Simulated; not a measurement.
Here is the system:

RuW:
Space group Fm-3m (No. 225); a = 5.0751 Å, b = 5.0751 Å, c = 5.0751 Å, α = 90.00°, β = 90.00°, γ = 90.00°

```json
[
 {"atom": "Ru", "site": "4a", "symmetry": "m-3m", "x": "0.0000", "y": "0.0000", "z": "0.0000"},
 {"atom": "W", "site": "4b", "symmetry": "m-3m", "x": "0.5000", "y": "0.5000", "z": "0.5000"}
]
```
(The calculation used a cell of 2 atoms; values per cell refer to that cell.)

This is the PBEsol-relaxed structure.

Q: All from plane-wave PAW PBEsol, unless another level is named. Estimate the bulk modulus (Birch–Murnaghan fit).

A: 254 GPa.

Q: Give the highest zone-centre frequency.

A: 92 cm⁻¹.

The start of the workflow was typed in or built on a structure type; neither database checked (COD, Materials Project) lists it. Its standing as an ambient phase is unchecked. Symmetry was held in the PBEsol relaxation. At this level the phase is mechanically unstable. The run is not spin-polarised. Its formation energy is positive at this level, so the cell may be metastable or incomplete. As this level gives no gap, phonon frequencies hold no LO–TO term and depend on the k-mesh and smearing (Fermi–Dirac, 0.1 eV here). Scalar-relativistic: spin–orbit coupling is off unless named, which matters more the heavier the elements.

Potentials: the earlier of the program's two PAW sets. The files were generated under PBE; for other functionals the program regenerates the frozen cores, and for LDA and PBEsol the local potential too.
